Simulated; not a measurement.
A: MgO (space group P6_3/mmc), a = 3.4939 Å, b = 3.4939 Å, c = 4.1941 Å, α = 90.00°, β = 90.00°, γ = 120.00°
B: Zn$_{2}$SnO$_{4}$ (space group Imma), a = 5.993 Å, b = 6.243 Å, c = 8.672 Å, α = β = γ = 90.00°
C: Rh2O3 (corundum), a = 5.1089 Å, b = 5.1089 Å, c = 13.8218 Å, α = 90.00°, β = 90.00°, γ = 120.00°
D: CuI (wurtzite), a = b = 4.187 Å, c = 6.898 Å, α = β = 90.00°, γ = 120.00°

Scan: energy against volume (even scaling of the relaxed cell, symmetry kept). All come from one method, each on a k mesh of its own. All were relaxed with their symmetry unable to fall. CuI is run without spin polarisation. Rh2O3 is run without spin polarisation and with no Hubbard U. Spin-orbit coupling is left out. This is one of several known forms of CuI; the measured ambient cells at hand have space group No. 156 or 216. This structure of MgO comes from the Materials Project and wasn't matched to a measured cell, so whether it has been observed is unchecked; the measured ambient cells at hand have space group No. 225. This structure of Zn2SnO4 comes from the Materials Project and wasn't matched to a measured cell, so whether it has been observed is unchecked.

Question: Put the candidates in order of bulk modulus at fixed cell shape (fitted), lowest first, for PBEsol (plane waves to 420 eV, PAW, scalar-relativistic).

Answer: D (49.1 GPa), A (130 GPa), B (157 GPa), C (257 GPa)

(A scan under strain: stresses follow from slopes of the energy per volume, elastic moduli from its curvatures.)
